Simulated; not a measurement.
## TiSn2: competing structures

Method: DFT PBE, scalar-relativistic, plane waves, PAW. Settings: cutoff 420 eV, Γ-centred meshes spaced at most about 0.3 Å⁻¹, and about 0.25 Å⁻¹ or finer for metals (2π included), Gaussian smearing. Spin is collinear in cells that carry moments; the others ran without spin or lost their moments.

Formation energies are uncorrected and refer to the elements' standard structures at the same level. The references include grey tin.

All energies are static (0 K, no zero-point motion). The comparison covers the computed candidates alone. Another magnetic order may lie lower.

Invented guesses were relaxed alike, and ends that match in structure, energy and magnetic state were merged. ΔE counts from the first row. Coordination counts all near atoms (those within 1.25 times the shortest distance at each site; a plus sign parts nearer from farther groups). The ends were matched against large subsets of the Crystallography Open Database and the Materials Project, so a missing match doesn't prove that a structure is unreported.

```
#        reached from            type and space group  atoms  Å³/atom       coordination  ΔE (meV/atom)  gap on mesh (eV)           moments  in databases
1  CaC2 type (I4/mmm)  MoSi2 (C11b), I4/mmm (No. 139)      3     21.5  Ti 8+2+4, Sn 10+4              0              0.00              none      no match
2  AlB2 type (P6/mmm)                P6/mmm (No. 191)      3     22.4    Ti 2+12, Sn 5+6            232              0.00              none      no match
3         random cell                P6/mmm (No. 191)      6     33.3         Ti 5, Sn 5            833              0.00  parallel, 1.6 μB      no match
```

The lowest: Space group I4/mmm (No. 139), tetragonal, a = 3.661 Å, c = 9.625 Å. Ti is surrounded by 8 Sn at 3.00 Å, 2 Sn at 3.30 Å and 4 Ti at 3.66 Å; around Sn lie 4 Ti at 3.00 Å, 5 Sn at 3.03–3.14 Å, 1 Ti at 3.30 Å and 4 Sn at 3.66 Å. Its energy over the elements is −0.11 eV/atom. A negative formation energy is needed for stability but isn't enough: competing phases decide. An observed structure of this formula, if there is one, may be missing.

```
CELL_PARAMETERS angstrom
-1.83031 1.83031 4.81260
1.83031 -1.83031 4.81260
1.83031 1.83031 -4.81260
ATOMIC_POSITIONS crystal
Ti 0.00000 0.00000 0.00000
Sn 0.65728 0.65728 0.00000
Sn 0.34273 0.34273 0.00000
```

The second: Space group P6/mmm (No. 191), hexagonal, a = 5.153 Å, c = 2.922 Å. Ti has 2 Ti at 2.92 Å and 12 Sn at 3.31 Å; Sn has 5 Sn at 2.92–2.97 Å and 6 Ti at 3.31 Å. Counting all near atoms, the first has Ti 8+2+4, Sn 10+4 and the second has Ti 2+12, Sn 5+6. Cells relaxed within their symmetry can be saddle points.

```yaml
crystal:
  lattice:
    - [5.15277, 0.00000, 0.00000]
    - [-2.57639, 4.46243, 0.00000]
    - [0.00000, 0.00000, 2.92205]
  atoms:
    - { symbol: Ti, position: [0.00000, 0.00000, 0.00000] }
    - { symbol: Sn, position: [0.33333, 0.66667, 0.50000] }
    - { symbol: Sn, position: [0.66667, 0.33333, 0.50000] }
```

Some candidate types were left out of the draw beforehand, so a known form may be missing.
